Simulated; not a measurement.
## Step by step: MnSe, atoms shaken at random, then relaxed with the cell

Computed with DFT, PBE, all-electron LAPW, scalar-relativistic.

Command: `dft run input.yaml --threads 1 --pin off --max-ram 3072MiB --backend cpu --events-out ev --progress --plain --runs-dir out` The run took 14 min on 1 thread of Arm Neoverse V1, on a shared host.

```yaml
crystal:
  lattice:
    - [0.0, 2.91, 2.91]
    - [2.91, 0.0, 2.91]
    - [2.91, 2.91, 0.0]
  atoms:
    - { symbol: Mn, position: [-0.01286913, -0.03352691, -0.03698831], spin: 4.0 }
    - { symbol: Se, position: [0.24394813, 0.25078083, 0.19307111] }
magnetization:
  spin_polarized: true
kpoints:
  mp_grid: { grid: [7, 7, 7] }
scf:
  occupations: { method: fermi_dirac, width: 0.05 }
hamiltonian:
  xc: pbe
  pseudopotentials: { kind: all_electron, lapw: { basis_error: 0.001 } }
output:
  forces: true
  stress: true
relax:
  f_tol: 0.01
  max_steps: 80
  cell: {}
```

The run is spin-polarised from parallel moments and ends with 4.98 μB in the cell; other orders may lie lower.

The geometry is COD entry 1010117, unchecked; take it as a test cell. It is an old determination, and later ones may differ. The listed cell was then made from it by scaling, straining or moving an atom.

Each frame lists the cell vectors (Å), then Cartesian positions (Å) and forces (eV/Å). Free energies count from the first step, -97654.3974 eV.

The walk took 5 evaluations in all; steps that aren't listed are left out.

Step 1: E = 0.0 meV, P = 2.94 GPa

```
cell 0.0000 2.9100 2.9100 2.9100 0.0000 2.9100 2.9100 2.9100 0.0000
Mn   -0.2052   -0.1451   -0.1350     0.329  -0.317   0.686
Se    1.2916    1.2717    1.4397    -0.329   0.317  -0.686
```

Step 2: E = -60.5 meV, P = 1.14 GPa

```
cell -0.0083 2.9466 2.9381 2.9450 -0.0068 2.9367 2.9387 2.9389 -0.0006
Mn   -0.1971   -0.1558   -0.1067     0.129  -0.124   0.276
Se    1.2936    1.2939    1.4236    -0.129   0.124  -0.276
```

Step 3: E = -74.5 meV, P = -0.27 GPa

```
cell -0.0003 2.9727 2.9709 2.9719 0.0004 2.9701 2.9724 2.9724 -0.0001
Mn   -0.1888   -0.1672   -0.0772     0.006  -0.006   0.004
Se    1.2983    1.3181    1.4090    -0.006   0.006  -0.004
```

(1) How does the relaxation end?

## Answers

(1) It converges, with a = 4.195 Å, b = 4.194 Å, c = 4.195 Å, α = 59.99°, β = 59.99°, γ = 60.01° for the cell as listed; within 0.05 Å it has space group F-43m; smaller departures are within what the tolerances leave open. The last solve (on a basis chosen afresh for the final cell, so its energy is not quite comparable) gives E = -74.7 meV, P = -0.01 GPa:
```
cell -0.0001 2.9667 2.9656 2.9664 0.0002 2.9653 2.9666 2.9666 0.0000
Mn   -0.1878   -0.1674   -0.0766     0.000   0.000   0.000
Se    1.2953    1.3160    1.4061     0.000   0.000   0.000
```
